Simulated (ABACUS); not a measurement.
A self-consistent single point of TePb (Fm-3m, 8 atoms in the cell; from Materials Project mp-19717, changed as shown) with ABACUS.

Computed with ABACUS with PBE, numerical atomic orbitals TZDP (confined pseudo-atomic orbitals with Gaussian additions; energy shift 0.01 Ry), PseudoDojo 0.5 standard norm-conserving PBE (tails mended) pseudopotentials.

The change in words: lattice scaled by 1.02. Reference geometry (Fm-3m):
```
CELL_PARAMETERS angstrom
      6.54179     0.00000     0.00000
      0.00000     6.54179     0.00000
      0.00000     0.00000     6.54179
ATOMIC_POSITIONS crystal
  Te 0.00000 0.00000 0.00000
  Te 0.00000 0.50000 0.50000
  Te 0.50000 0.00000 0.50000
  Te 0.50000 0.50000 0.00000
  Pb 0.50000 0.00000 0.00000
  Pb 0.50000 0.50000 0.50000
  Pb 0.00000 0.00000 0.50000
  Pb 0.00000 0.50000 0.00000
```

Reference input (self-consistent single point, DFT, PBE, numerical atomic orbitals TZDP (confined pseudo-atomic orbitals with Gaussian additions; energy shift 0.01 Ry), PseudoDojo 0.5 standard norm-conserving PBE (tails mended) pseudopotentials): basis = TZDP numerical atomic orbitals, energy shift 0.01 Ry; KPT = Gamma 4 4 4 0 0 0; basis_type = lcao; dft_functional = PBE; ecutwfc = 100 Ry; smearing_method = fd; smearing_sigma = 0.00367493 Ry; potentials = PseudoDojo 0.5 standard norm-conserving PBE (tails mended); symmetry = 1; symmetry_prec = 1e-05; ks_solver = genelpa; scf_nmax = 100. This run's input differs from it in these lines:

```diff
@@ -34,5 +34,5 @@
 LATTICE_VECTORS
-   6.5417900000    0.0000000000    0.0000000000
-   0.0000000000    6.5417900000    0.0000000000
-   0.0000000000    0.0000000000    6.5417900000
+   6.6726260000    0.0000000000    0.0000000000
+   0.0000000000    6.6726260000    0.0000000000
+   0.0000000000    0.0000000000    6.6726260000
 
@@ -45,5 +45,5 @@
    0.0000000000    0.0000000000    0.0000000000
-   0.0000000000    3.2708950000    3.2708950000
-   3.2708950000    0.0000000000    3.2708950000
-   3.2708950000    3.2708950000    0.0000000000
+   0.0000000000    3.3363130000    3.3363130000
+   3.3363130000    0.0000000000    3.3363130000
+   3.3363130000    3.3363130000    0.0000000000
 
@@ -52,6 +52,6 @@
 4
-   3.2708950000    0.0000000000    0.0000000000
-   3.2708950000    3.2708950000    3.2708950000
-   0.0000000000    0.0000000000    3.2708950000
-   0.0000000000    3.2708950000    0.0000000000
+   3.3363130000    0.0000000000    0.0000000000
+   3.3363130000    3.3363130000    3.3363130000
+   0.0000000000    0.0000000000    3.3363130000
+   0.0000000000    3.3363130000    0.0000000000
 # file: KPT
```

Output, abridged:

```
 SELF-CONSISTENT
 -------------------------------------------

                  longest orb rcut (Bohr) = 7.7
   longest nonlocal projector rcut (Bohr) = 2.58
                     search radius (Bohr) = 20.6

                          real space grid = [ 81, 81, 81 ]

                                 init_chg = atomic

 LCAO ALGORITHM --------------- ION=   1  ELEC=   1--------------------------------

 Density error is 0.0350076638228
 E_KohnSham     -1397.4897713061     -19013.8237864797
 E_Fermi        0.5856302074         7.9679077422

 LCAO ALGORITHM --------------- ION=   1  ELEC=   2--------------------------------

   [... lines left out ...]

   [... 4 blocks of this kind left out ...]

 LCAO ALGORITHM --------------- ION=   1  ELEC=   7--------------------------------

 Density error is 4.59900184524e-06
 E_KohnSham     -1397.5389863206     -19014.4933911043
 E_Fermi        0.5923738691         8.0596599667

 LCAO ALGORITHM --------------- ION=   1  ELEC=   8--------------------------------

 Density error is 2.85310771393e-07
 E_KohnSham     -1397.5389863214     -19014.4933911147
 E_KS(sigma->0) -1397.5389859336     -19014.4933858395
 E_entropy(-TS) -0.0000007754        -0.0000105504
 E_Fermi        0.5923737568         8.0596584387
 charge density convergence is achieved
 final etot is -19014.493391 eV
 EFERMI = 8.0596584387 eV

 STATE ENERGY(eV) AND OCCUPATIONS    NSPIN == 1
   [... 70 lines left out ...]

 TOTAL-FORCE (eV/Angstrom)
                       Te1         0.0000000000         0.0000000000         0.0000000000
                       Te2         0.0000000000         0.0000000000         0.0000000000
                       Te3         0.0000000000         0.0000000000         0.0000000000
                       Te4         0.0000000000         0.0000000000         0.0000000000
                       Pb1         0.0000000000         0.0000000000         0.0000000000
                       Pb2         0.0000000000         0.0000000000         0.0000000000
                       Pb3         0.0000000000         0.0000000000         0.0000000000
   [... lines left out ...]

 TOTAL-STRESS (KBAR)
       -21.3642368591        -0.0000000000         0.0000000000
        -0.0000000000       -21.3642368591         0.0000000000
         0.0000000000         0.0000000000       -21.3642368591
 TOTAL-PRESSURE: -21.364237 KBAR

 --------------------------------------------
 !FINAL_ETOT_IS -19014.4933911146508763 eV
 --------------------------------------------
```

The run converged in 8 iterations. Against the reference run the free energy goes up by 14.4 meV/atom, the pressure goes from 0.13 to -2.14 GPa and the gap on the mesh goes from 0.859 to 0.947 eV.

Spin-orbit coupling is left out, which matters for bands and gaps with elements this heavy. The atom-centred basis is finite, which shifts total energies, pressures and gaps against plane waves. The structure comes from a collection of computed structures, made at another level of theory; the collection holds predicted forms beside known ones.

Cost on one core: around 30 core-seconds (rough).

The atomic orbitals were generated for these runs; they are not ABACUS's published sets and were checked against plane waves on a few crystals only.

“Tails mended”: in these copies of the files the far tail of each local potential was reset to the Coulomb form.
